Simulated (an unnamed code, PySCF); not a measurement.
# H2Se (SMILES [SeH2]): properties at several levels of theory

```
quantity                                              value                                                                                              level  conditions
-------------------------------------------  --------------  -------------------------------------------------------------------------------------------------  ----------
dipole moment                                        0.72 D                                                                        CAM-B3LYP/def2-TZVPD, PySCF         [1]
dipole moment                                        0.75 D                                                                           M06-2X/def2-TZVPD, PySCF         [1]
dipole moment                                        0.67 D                                                                              PBE/def2-TZVPD, PySCF         [1]
dipole moment                                        0.73 D                                                                             PBE0/def2-TZVPD, PySCF         [1]
dipole moment                                        0.74 D                                                                           r2SCAN/def2-TZVPD, PySCF         [1]
highest occupied level                             -8.47 eV                                                                        CAM-B3LYP/def2-TZVPD, PySCF         [1]
highest occupied level                             -8.27 eV                                                                           M06-2X/def2-TZVPD, PySCF         [1]
highest occupied level                             -5.97 eV                                                                              PBE/def2-TZVPD, PySCF         [1]
highest occupied level                             -7.14 eV                                                                             PBE0/def2-TZVPD, PySCF         [1]
highest occupied level                             -6.23 eV                                                                           r2SCAN/def2-TZVPD, PySCF         [1]
mean static polarisability                       31.4 bohr³                                                                        CAM-B3LYP/def2-TZVPD, PySCF         [1]
mean static polarisability                       31.1 bohr³                                                                           M06-2X/def2-TZVPD, PySCF         [1]
mean static polarisability                       32.6 bohr³                                                                              PBE/def2-TZVPD, PySCF         [1]
mean static polarisability                       31.5 bohr³                                                                           r2SCAN/def2-TZVPD, PySCF         [1]
orbital gap                                         8.95 eV                                                                        CAM-B3LYP/def2-TZVPD, PySCF         [1]
orbital gap                                         8.58 eV                                                                           M06-2X/def2-TZVPD, PySCF         [1]
orbital gap                                         5.08 eV                                                                              PBE/def2-TZVPD, PySCF         [1]
orbital gap                                         6.99 eV                                                                             PBE0/def2-TZVPD, PySCF         [1]
orbital gap                                         5.66 eV                                                                           r2SCAN/def2-TZVPD, PySCF         [1]
atomisation energy                           163.3 kcal/mol  CCSD(T)/CBS(cc-pVQZ,cc-pV5Z) + [CCSDT(Q) - CCSD(T)]/cc-pV5Z + [CCSDTQ - CCSDT(Q)]/cc-pVTZ, unnamed        [2]
atomisation energy De                          682.6 kJ/mol                                                               CCSD(T)/CBS(cc-pVQZ,cc-pV5Z), unnamed        [3]
vertical ionisation energy (to the doublet)         9.90 eV                                                       CCSD(T)/CBS(aug-cc-pVTZ,aug-cc-pVQZ), unnamed        [3]
```

[1] gas phase, geometry ωB97X-D3(BJ)/def2-TZVPD. [2] electronic, to ground-state atoms. No spin-orbit coupling. [3] geometry B3LYP-D3(BJ)/def2-TZVP (unnamed code). Frozen core, no spin-orbit coupling.

Read each number with its level of theory.
